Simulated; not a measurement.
Relaxed-ion elastic tensor of Sr (bcc (W type), space group No. 229) in GPa (Voigt order), LDA (plane waves, PAW); density 3.05 g/cm³, 47.77 Å³ per atom.

```
16.6  12.3  12.3   0.0   0.0   0.0
12.3  16.6  12.3   0.0   0.0   0.0
12.3  12.3  16.6   0.0   0.0   0.0
 0.0   0.0   0.0  16.0   0.0   0.0
 0.0   0.0   0.0   0.0  16.0   0.0
 0.0   0.0   0.0   0.0   0.0  16.0
```

Task: Is the crystal mechanically stable?

Result: Yes: the smallest eigenvalue of C is 4.3 GPa.

Task: Work out the Voigt, Reuss and Hill averages.

Result: K_V = 13.7, K_R = 13.7, K_H = 13.7; G_V = 10.5, G_R = 4.5, G_H = 7.5 GPa.

Task: Give Young's modulus, Poisson's ratio, Pugh's ratio and the universal anisotropy index.

Result: E = 9KG/(3K + G) = 19.0 GPa; ν = 0.27; K/G = 1.83 (near the Pugh limit of 1.75, no verdict); A_U = 5G_V/G_R + K_V/K_R − 6 = 6.67.

Task: Estimate the sound speeds and the Debye temperature.

Result: v_l = √((K + 4G/3)/ρ) = 2790 m/s, v_t = √(G/ρ) = 1570 m/s, mean 1740 m/s; Θ = (h/k)(3n/4πV)^(1/3) v_m = 143 K.

Task: Give the Zener ratio and Young's modulus along [100], [110] and [111].

Result: A = 2C44/(C11 − C12) = 7.42; 1/E = S11 − 2(S11 − S12 − S44/2)Γ with Γ = 0, 1/4, 1/3 gives 6.2, 16.1, 34.6 GPa.

Space group Im-3m (bcc (W type)). This is a known high-temperature phase of the composition, computed here at zero pressure and temperature. The LDA relaxation kept the symmetry of its start; whether a distortion lowers the energy is not shown. The volume lies over 15 % below that of the usual cell of this phase: another minimum, or an error of the functional. As this level gives no gap, shear constants depend on the k-mesh and smearing (Fermi–Dirac, 0.1 eV here).

Potentials: the earlier of the program's two PAW sets. The files were generated under PBE; for other functionals the program regenerates the frozen cores, and for LDA and PBEsol the local potential too.
